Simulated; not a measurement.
An input:

Input:
```yaml
crystal:
  lattice:
    - [-1.5775, 1.5775, 1.5775]
    - [1.5775, -1.5775, 1.5775]
    - [1.5775, 1.5775, -1.5775]
  atoms:
    - { symbol: W, position: [0.0, 0.0, 0.0] }
kpoints:
  mp_grid: { grid: [15, 15, 15] }
hamiltonian:
  xc: r2scan
  dispersion: d4
  pseudopotentials: { paw: { folder: ./paw }, kind: paw }
scf:
  occupations: { method: gaussian, width: 0.1 }
relax:
  f_tol: 0.02
  max_steps: 150
  cell: {}
output: { eigenvalues: true }
```

### Question
How many symmetry operations and irreducible k-points will the run report?

### Answer
48 operations, 120 of 3375 k-points.

### Question
With a cutoff of 500 eV, how many plane waves at Γ?

### Answer
381.

It took around 17 core-seconds (rough) on shared server cores.

Space group Im-3m (bcc (W type)). The cell was relaxed with r²SCAN+D4 under the symmetry of its start. The run is not spin-polarised. The pairwise dispersion correction was not fitted to metals. Scalar-relativistic: spin–orbit coupling is off unless named, which matters more the heavier the elements.

Potentials: the earlier of the program's two PAW sets. The files were generated under PBE; for other functionals the program regenerates the frozen cores, and for LDA and PBEsol the local potential too.

The program is a plane-wave DFT code.
